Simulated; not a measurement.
LiCl (rock salt, Fm-3m) at seven volumes, LDA in a plane-wave PAW code, scaled uniformly. One row is withheld.

| V (Å³/atom) | P (GPa) | gap on the k-mesh (eV) |
|---|---|---|
| 13.919 | 4.73 | 6.56 |
| 14.377 | 2.89 | 6.54 |
| 14.836 | 1.33 | 6.51 |
| 15.295 | 0.00 | 6.48 |
| 15.754 | ? | ? |
| 16.213 | -2.10 | 6.22 |
| 16.672 | -2.92 | 6.05 |

**Question.** Fit the shown pressures and predict the withheld one.

**Answer.** P = (3/2)B₀(x^(7/2) − x^(5/2))[1 + (3/4)(B′ − 4)(x − 1)] with x = (V₀/V)^(2/3). Least squares on the six rows gives V₀ = 15.295 Å³/atom, B₀ = 40.8 GPa, B′ = 4.35. At V = 15.754, x = 0.9805 and P = -1.13 GPa. The run itself gave -1.14 GPa.

**Question.** Do the same for the gap.

**Answer.** A parabola in y = ln(V/V₀) gives E_g = 6.46 + (-2.9)y + (-20)y² eV; at y = 0.0296 that is 6.35 eV. The run gave 6.40 eV, so one smooth curve does not hold; the edges may move to other bands or points.

The cell was relaxed with LDA under the symmetry of its start; phonons on a q-mesh show no instability.

Potentials: the later of the program's two PAW sets.
